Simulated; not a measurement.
Values for one crystal, relaxed and computed with an electronic-structure code at the PBEsol level (PAW); other levels are named.

Volume per atom: 15.63 Å³
Electronic character: metallic (no gap)
Pressure derivative B′: 4.1
Highest zone-centre frequency: 203 cm⁻¹
Gap with spin–orbit coupling: none (metallic)
Zone-centre stability: unstable, softest mode 204i cm⁻¹
Bulk modulus (Birch–Murnaghan fit): 255 GPa

Problem. Pick the material that matches.
A. Mo, P6/mmm (Mo on 1a, Mo on 2d)
B. Rh, fcc (Cu type)
C. Nb, P6/mmm (Nb on 1a, Nb on 2d)
D. Ag, simple hexagonal

Solution. A, Mo, P6/mmm (Mo on 1a, Mo on 2d)

The start of the workflow was typed in or built on a structure type; neither database checked (COD, Materials Project) lists it. It is not the phase usual at ambient conditions (space group No. 229). Symmetry was held in the PBEsol relaxation. The run is not spin-polarised. As this level gives no gap, phonon frequencies hold no LO–TO term and depend on the k-mesh and smearing (Fermi–Dirac, 0.1 eV here). Spin–orbit coupling is left out wherever it is not named.

Potentials: the earlier of the program's two PAW sets. The files were generated under PBE; for other functionals the program regenerates the frozen cores, and for LDA and PBEsol the local potential too.
